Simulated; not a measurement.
## How far is this TiH3 from the hull?

All numbers below come from DFT PBE, scalar-relativistic, plane waves, PAW. Settings: cutoff 420 eV, Γ-centred meshes spaced at most about 0.3 Å⁻¹, and about 0.25 Å⁻¹ or finer for metals (2π included), Gaussian smearing. No spin polarisation.

Energies over the elements count from the elements' standard structures at the same level (H₂ as a molecule), with no fitted energy shifts.

Temperature and zero-point effects are left out. With hydrogen, zero-point motion can shift formation energies by some tens of meV/atom.

The competitors are the elements and 4 reference phases of this chemical system (from databases or known types: Ti4H5, Ti4H7, TiH, TiH2), relaxed at the same level; other known phases may be missing.

The candidate was reached from: Co3Rh type (P-6m2).

```
Ti H
1.0
     2.94545    0.00000    0.00000
    -1.47273    2.55084    0.00000
     0.00000    0.00000    3.87155
Ti H
1 3
Direct
  0.66667 0.33333 0.50000
  0.66667 0.33333 0.00000
  0.33333 0.66667 0.74419
  0.33333 0.66667 0.25581
```

Problem. Where does it stand against these competitors?

Solution. Not stable. Its formation energy is 0.101 eV/atom. The lowest competing mixture at this composition is this:

```csv
phase,space group,source,share of atoms,ΔE_f (eV/atom)
H₂ gas,-,element,0.2500,0.000
TiH2,I4/mmm (No. 139),Materials Project,0.7500,-0.494
```

The mixture lies at -0.370 eV/atom, and the candidate lies 0.47 eV/atom above it. The candidate matches no cell in the subsets of the Crystallography Open Database and the Materials Project at hand. Such a cell could exist only far from equilibrium.
